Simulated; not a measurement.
Phonons of a relaxed structure of AlNi by density-functional perturbation theory (low response-accuracy setting, no LO–TO term) at Γ and zone-boundary points with q components 0 or ½ of the primitive reciprocal vectors. Calculation: r2SCAN (plane waves to 500 eV, PAW, scalar-relativistic). Γ-centred k-mesh 16×16×16, Fermi–Dirac smearing 0.05 eV. The values are rounded to 5 cm⁻¹; in metals and narrow-gap cells they move by 10 % and more with mesh and smearing.

```
CELL_PARAMETERS angstrom
      2.86311     0.00000     0.00000
      0.00000     2.86311     0.00000
      0.00000     0.00000     2.86311
ATOMIC_POSITIONS crystal
  Al 0.50000 0.50000 0.50000
  Ni 0.00000 0.00000 0.00000
```

Space group Pm-3m (No. 221), CsCl type.

Question: Is this structure dynamically stable at those wavevectors?

Answer: No instability shows at these points (nothing beyond 15i cm⁻¹, the threshold used here). Other wavevectors were not sampled, so this does not prove stability.

Question: Give the phonon wavenumbers.

Answer: 
```tsv
q	wavenumbers (cm⁻¹; i marks imaginary)
Γ	0 (×3), 310 (×3)
X (½, 0, 0)	175 (×2), 215, 275 (×2), 375
M (½, ½, 0)	140 (×2), 200, 270, 365 (×2)
R (½, ½, ½)	175 (×3), 350 (×3)
```

The phonons were computed without spin polarisation. The relaxation had started with a moment on Ni and ended non-magnetic.
